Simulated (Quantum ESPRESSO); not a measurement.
# Band energies of MoSe₂/WSe₂ heterobilayer

```
CELL_PARAMETERS angstrom
      3.28272     0.00000     0.00000
     -1.64136     2.84292     0.00000
      0.00000     0.00000    29.20000
ATOMIC_POSITIONS crystal
  Se 0.33333 0.66667 0.83325
  Se 0.33333 0.66667 0.94793
  Se 0.66667 0.33333 0.05131
  Se 0.66667 0.33333 0.16675
  Mo 0.66667 0.33333 0.89060
  W  0.33333 0.66667 0.10903
```

PBE (stringent potentials; pw.x of Quantum ESPRESSO, ONCV potentials, scalar-relativistic); path ΓMKΓ; energies in eV from the valence-band maximum.

```
k (1/Å)  point  band 58  band 59  band 60  band 61  band 62  band 63  band 64  band 65
-------  -----  -------  -------  -------  -------  -------  -------  -------  -------
0.00         Γ    -1.40    -1.28    -1.28    -0.76     0.00     2.61     2.61     2.80
0.18              -1.46    -1.35    -1.16    -0.76    -0.12     2.35     2.45     2.62
0.37              -1.87    -1.55    -1.20    -0.85    -0.56     1.78     2.01     2.23
0.55              -1.67    -1.62    -1.55    -1.15    -1.06     1.47     1.92     1.96
0.74              -1.92    -1.42    -1.32    -1.27    -1.22     1.60     1.74     2.10
0.92              -2.15    -1.32    -1.14    -1.11    -0.96     1.67     1.90     2.30
1.11         M    -2.24    -1.16    -1.05    -1.04    -0.87     1.67     2.06     2.38
1.32              -2.20    -2.14    -1.92    -0.69    -0.56     1.68     2.15     2.29
1.53              -3.15    -2.48    -2.23    -0.50    -0.32     1.47     1.90     2.28
1.74         K    -3.31    -2.46    -2.45    -0.33    -0.10     1.27     1.57     2.05
1.90              -3.25    -2.46    -2.24    -0.47    -0.29     1.41     1.79     2.13
2.06              -3.08    -2.17    -1.93    -0.73    -0.61     1.48     1.96     2.20
2.22              -2.52    -1.77    -1.62    -0.91    -0.80     1.23     1.78     1.99
2.38              -2.02    -1.47    -1.33    -1.03    -0.91     1.17     1.66     1.94
2.54              -1.91    -1.35    -1.11    -0.95    -0.81     1.44     1.80     2.04
2.70              -1.90    -1.33    -1.06    -0.80    -0.40     1.94     2.03     2.27
2.86              -1.43    -1.33    -1.17    -0.76    -0.09     2.40     2.54     2.65
3.02         Γ    -1.40    -1.28    -1.28    -0.76     0.00     2.61     2.61     2.80
```

The PBE gap is indirect, 1.17 eV, from Γ to 50 % of the way from K to Γ; the smallest direct gap is 1.37 eV.

Spin-orbit coupling is left out, which matters for elements this heavy: edges can move by tenths of an eV.

Geometry relaxed with PBE+D3(BJ).
